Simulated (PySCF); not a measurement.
**BI2+ cation (SMILES I[B+]I, charge +1, singlet, linear): properties at several levels of theory**

**Molecular properties.** Highest occupied level: -13.47 eV (B3LYP/def2-TZVPD, PySCF) [1]. Highest occupied level: -12.65 eV (PBE/def2-TZVPD, PySCF) [1]. Highest occupied level: -12.97 eV (r2SCAN/def2-TZVPD, PySCF) [2]. Mean static polarisability: 75.2 bohr³ (B3LYP/def2-TZVPD, PySCF) [1]. Mean static polarisability: 76.5 bohr³ (PBE/def2-TZVPD, PySCF) [1]. Mean static polarisability: 73.9 bohr³ (r2SCAN/def2-TZVPD, PySCF) [2]. Orbital gap: 5.47 eV (B3LYP/def2-TZVPD, PySCF) [1]. Orbital gap: 4.04 eV (PBE/def2-TZVPD, PySCF) [1]. Orbital gap: 4.54 eV (r2SCAN/def2-TZVPD, PySCF) [2].

[1] gas phase, geometry B3LYP-D3(BJ)/def2-TZVP. [2] gas phase, geometry ωB97X-D3(BJ)/def2-TZVP.

Each value carries the errors of the level beside it; levels differ from row to row.
